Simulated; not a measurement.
**Stability test of a Be4B cell**

Theory: DFT PBE, scalar-relativistic, plane waves, PAW. Cutoff 420 eV; k points 12×12×6 on the computed 10-atom cell (Γ-centred); Gaussian smearing, width 0.10 eV; no spin polarisation.

The cell below (10 atoms, P4/nmm (No. 129)) is relaxed within its symmetry. 

```
Be B
1.0
     3.34704    0.00000    0.00000
     0.00000    3.34704    0.00000
     0.00000    0.00000    7.00827
Be B
8 2
Cartesian
  0.0000 0.0000 0.0000
  1.6735 1.6735 0.0000
  0.0000 1.6735 3.3701
  1.6735 0.0000 3.6381
  0.0000 0.0000 2.1343
  1.6735 1.6735 2.1343
  1.6735 1.6735 4.8740
  0.0000 0.0000 4.8740
  0.0000 1.6735 1.1859
  1.6735 0.0000 5.8224
```

For the test it was strained at random by about 1.5 %, the atoms were moved at random (σ = 0.05 Å), and all was relaxed without symmetry on a coarse k mesh with 0.1 eV smearing.

For metals, differences of a few meV/atom aren't resolved.

Problem. Does it come back?

Solution. It returns to P4/nmm (No. 129), within 1 meV/atom of the start's energy. No instability shows in this cell, though one random start can't exclude a very soft mode.

Cost: 3 runs of about 3.2 core-minutes in all, on Arm Neoverse V2 (shared hosts).